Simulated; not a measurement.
A relaxed database cell of SiRu: Pm-3m (No. 221), cP2, CsCl type; a = b = c = 2.910 Å, α = β = γ = 90.00°; Si 1a (0.000, 0.000, 0.000); Ru 1b (0.500, 0.500, 0.500). The numbers are results of PBEsol (plane waves to 420 eV, PAW, scalar-relativistic), not measurements. Element references, the lowest calculated here: Ru (P6₃/mmc), Si (Fd-3m).

Total energies (eV/atom, σ → 0; comparable only within this code, potentials and settings):

| phase | E (eV/atom) |
|---|---|
| SiRu (Pm-3m) | -3219.713 |
| Ru (P6₃/mmc) | -5816.504 |
| Si (Fd-3m) | -621.492 |
| Si3Ru5 (Pbam) | -3868.864 |

### Question
What is the formation energy of this Pm-3m form of SiRu from the elements?

### Answer
E_f = -3219.713 − [1 × (-621.492) + 1 × (-5816.504)] / 2 = -0.72 eV/atom (-1.4 eV per formula unit).

A lower structure of this composition may exist.

Static energies, no anion corrections, no zero-point energy. Values are rounded to 0.01 eV/atom. Not shown to be the ambient phase of their composition (a lower form may be missing, and a cell relaxed within its start's symmetry can be a saddle point): SiRu (Pm-3m). The compounds carry no spin polarisation.
